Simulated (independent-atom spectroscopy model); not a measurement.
Model calculation of the angle-resolved photoelectron peak ratio of a uniform film on a substrate, with effective attenuation lengths from TPP-2M inelastic mean free paths (nominal band gaps) corrected for elastic scattering by the single-scattering albedo, Dirac-Hartree-Slater cross sections, magic-angle geometry in the dipole approximation. Angles are from the surface normal. Film AlN (2.92 g/cm³) on Al₂O₃ (3.95 g/cm³), photon energy 9251.7 eV, peaks N 1s (film) and O 1s (substrate).

Attenuation lengths: 14.4 nm for the film peak in the film, 14.2 nm for the substrate peak in the film and 14.2 nm in the substrate.

Question: The model is R = R∞·[1 − exp(−d/(L_f cos θ))]/exp(−d/(L_s cos θ)), with L_f and L_s the lengths of the film and substrate peaks in the film, and R∞ = 0.3480 the ratio of the two bulk signals. How thick is the film?

```
emission angle (°)  film/substrate ratio
                 0                0.0438
                10                0.0445
                20                0.0468
                30                0.0511
                40                0.0583
                45                0.0636
                50                0.0706
                55                0.0800
```

Answer: d = 1.7 nm. At normal emission 1 − exp(−d/L_f) = 0.112 and exp(−d/L_s) = 0.887, which gives R ≈ 0.0438.
